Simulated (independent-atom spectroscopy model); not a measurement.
## X-ray reflectivity of SrTiO₃ / InP

Model calculation of the specular X-ray reflectivity by Parratt recursion with Névot-Croce roughness and Henke factors; no beam divergence or background; θ is the grazing angle of incidence, not 2θ. Photon energy 6930.3 eV; layers from the top.

| layer | density (g/cm³) | thickness (nm) | roughness of its top (nm) |
| --- | --- | --- | --- |
| SrTiO₃ | 4.53 | 2.08 | 0.46 |
| InP | 4.81 | substrate | 0.69 |

```tsv
θ (°)	log₁₀ R
0.1	-0.02
0.15	-0.03
0.2	-0.05
0.25	-0.08
0.3	-0.13
0.35	-0.40
0.4	-0.93
0.45	-1.29
0.5	-1.57
0.55	-1.80
0.6	-2.00
0.65	-2.18
0.7	-2.34
0.75	-2.49
0.8	-2.63
0.85	-2.76
0.9	-2.89
0.95	-3.01
1	-3.12
1.05	-3.23
1.1	-3.34
1.15	-3.44
1.2	-3.54
1.25	-3.64
1.3	-3.73
1.35	-3.82
1.4	-3.91
1.45	-3.99
1.5	-4.07
1.55	-4.15
1.6	-4.23
1.65	-4.31
1.7	-4.39
1.75	-4.46
1.8	-4.53
1.85	-4.60
1.9	-4.67
1.95	-4.74
2	-4.81
2.05	-4.88
2.1	-4.95
2.15	-5.02
2.2	-5.08
2.25	-5.15
2.3	-5.22
2.35	-5.29
2.4	-5.36
2.45	-5.42
2.5	-5.49
2.55	-5.56
```

The reflectivity stays below one half from 0.35° on. Away from its ends the grid shows no minima deeper than 0.02 in log₁₀ R, and log₁₀ R is -5.6 at 2.55°.
